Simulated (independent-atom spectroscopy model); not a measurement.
# Angle-resolved photoemission from 5.4 nm In on Al₂O₃

Model calculation of the angle-resolved photoelectron peak ratio of a uniform film on a substrate, with effective attenuation lengths from TPP-2M inelastic mean free paths (nominal band gaps) corrected for elastic scattering by the single-scattering albedo, Dirac-Hartree-Slater cross sections, magic-angle geometry in the dipole approximation. Angles are from the surface normal. Film In (6.66 g/cm³) on Al₂O₃ (3.95 g/cm³), photon energy 1486.7 eV, peaks In 3d5/2 (film) and O 1s (substrate).

Attenuation lengths: 2.04 nm for the film peak in the film, 1.90 nm for the substrate peak in the film and 2.06 nm in the substrate.

The ratio is R = R∞·[1 − exp(−d/(L_f cos θ))]/exp(−d/(L_s cos θ)), with L_f and L_s the first two lengths and R∞ = 2.228 the ratio of the bulk signals, which holds the third.

| emission angle (°) | film/substrate ratio |
| --- | --- |
| 0 | 35.7 |
| 10 | 37.4 |
| 20 | 43.3 |
| 30 | 56.8 |
| 40 | 88.7 |
| 45 | 122 |
| 50 | 184 |
